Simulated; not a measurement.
Data:

SnPd3:
```yaml
crystal:
  lattice:
    - [4.00170, 0.00000, 0.00000]
    - [0.00000, 4.00170, 0.00000]
    - [0.00000, 0.00000, 4.00170]
  atoms:
    - { symbol: Sn, position: [0.00000, 0.00000, 0.00000] }
    - { symbol: Pd, position: [0.00000, 0.50000, 0.50000] }
    - { symbol: Pd, position: [0.50000, 0.00000, 0.50000] }
    - { symbol: Pd, position: [0.50000, 0.50000, 0.00000] }
```

This is the r²SCAN-relaxed structure.

Task: All from r²SCAN in a plane-wave PAW code, unless another level is named. Give the formation energy from the elements (no fitted shifts).

Result: -49 kJ/mol of atoms.

Task: And the density of states at the Fermi level?

Result: 0.10 states/eV per atom (mean over ±0.08 eV).

Space group Pm-3m (Cu3Au type). The workflow started from a Materials Project entry (that database holds measured and hypothetical structures alike); the Crystallography Open Database files this formula in space group No. 221, but the cells were not matched. Whether it is the stable phase at ambient conditions was not checked. The r²SCAN relaxation kept the symmetry of its start; its stability against distortions is not shown here. No spin polarisation was allowed. The references are the lowest solids computed at this level, not always the standard phases. Scalar-relativistic: spin–orbit coupling is off unless named, which matters more the heavier the elements.

Potentials: the later of the program's two PAW sets.
